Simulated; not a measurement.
Level of theory: DFT PBE, scalar-relativistic, plane waves, PAW. All cells share a 420 eV cutoff and Γ-centred k meshes spaced at most about 0.3 Å⁻¹ (about 0.25 or finer for metals, 2π included). Spin is collinear in cells that carry moments; the others ran without spin or lost their moments.

Temperature and zero-point effects are left out.

Compare these two cells of NiCl4, each relaxed at this level.

A. (parallel moments up to 0.4 μB)

```
Ni Cl
1.0
     3.94155   -5.14419    0.00000
     3.94155    5.14419    0.00000
     0.00000    0.00000    3.28940
Ni Cl
1 4
Direct
  0.00000 0.00000 0.00000
  0.84591 0.15408 0.50000
  0.15408 0.84591 0.50000
  0.28019 0.28019 0.00000
  0.71981 0.71981 0.00000
```

B. (no moments)

```
Ni Cl
1.0
     8.28591    0.00000    0.00000
     0.00000    8.28591    0.00000
     0.00000    0.00000    2.82424
Ni Cl
1 4
Direct
  0.50000 0.50000 0.50000
  0.50000 0.23842 0.50000
  0.50000 0.76158 0.50000
  0.76158 0.50000 0.50000
  0.23842 0.50000 0.50000
```

Task: Which is lower in energy, and by how much?

Result: A is lower, by 87 meV/atom. A has space group Cmmm (No. 65), 26.7 Å³/atom and no gap on its mesh; B has space group P4/mmm (No. 123), 38.8 Å³/atom and no gap. Counting Cl atoms around Ni (those within 1.25 times the shortest such distance or 1.15 times the sum of covalent radii), A has Ni 6 and B has Ni 4. Their magnetic states differ too, which can make part of the margin. Both come from invented guesses.

Weakly bound directions are ill-defined at this level, which has no dispersion term (Cmmm, P4/mmm), and this can change margins and order among such cells. In such compounds of Ni a zero gap at this level may well be an artefact, since no Hubbard U is applied. A magnetic state wasn't ruled out in cells without spin, among them P4/mmm. Another magnetic order may lie lower. Cells relaxed within their symmetry can be saddle points.
